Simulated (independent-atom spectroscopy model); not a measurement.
# Angle-resolved photoemission from 1.7 nm WSe₂ on GaAs

Model calculation of the angle-resolved photoelectron peak ratio of a uniform film on a substrate, with effective attenuation lengths from TPP-2M inelastic mean free paths (nominal band gaps) corrected for elastic scattering by the single-scattering albedo, Dirac-Hartree-Slater cross sections, magic-angle geometry in the dipole approximation. Angles are from the surface normal. Film WSe₂ (8.81 g/cm³) on GaAs (5.32 g/cm³), photon energy 1486.7 eV, peaks W 4d5/2 (film) and Ga 2p3/2 (substrate).

Attenuation lengths: 1.75 nm for the film peak in the film, 0.716 nm for the substrate peak in the film and 0.826 nm in the substrate.

The ratio is R = R∞·[1 − exp(−d/(L_f cos θ))]/exp(−d/(L_s cos θ)), with L_f and L_s the first two lengths and R∞ = 0.6704 the ratio of the bulk signals, which holds the third.

```
emission angle (°)  film/substrate ratio
                 0                  4.48
                10                  4.69
                20                  5.41
                30                  7.02
                40                  10.7
                45                  14.4
                50                  21.0
                55                  34.4
```
